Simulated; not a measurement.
LiCl:
```
CELL_PARAMETERS angstrom
      0.00000     2.48211     2.48211
      2.48211     0.00000     2.48211
      2.48211     2.48211     0.00000
ATOMIC_POSITIONS crystal
  Li 0.00000 0.00000 0.00000
  Cl 0.50000 0.50000 0.50000
```

Tensor components refer to the Cartesian frame of this cell.

### Question
Give the high-frequency dielectric tensor and the Born effective charge tensors of the independent atoms from DFPT, DFT-LDA with PAW potentials.

### Answer

ε∞:
```
3.18  0.00  0.00
0.00  3.18  0.00
0.00  0.00  3.18
```
Z* of atom 1 (Li), rows: field, columns: displacement, in e:
```
1.16  0.00  0.00
0.00  1.16  0.00
0.00  0.00  1.16
```
Z* of atom 2 (Cl), rows: field, columns: displacement, in e:
```
-1.16   0.00   0.00
 0.00  -1.16   0.00
 0.00   0.00  -1.16
```

Space group Fm-3m (rock salt). The LDA relaxation kept the symmetry of its start.

Potentials: the earlier of the program's two PAW sets. The files were generated under PBE; for other functionals the program regenerates the frozen cores, and for LDA and PBEsol the local potential too.
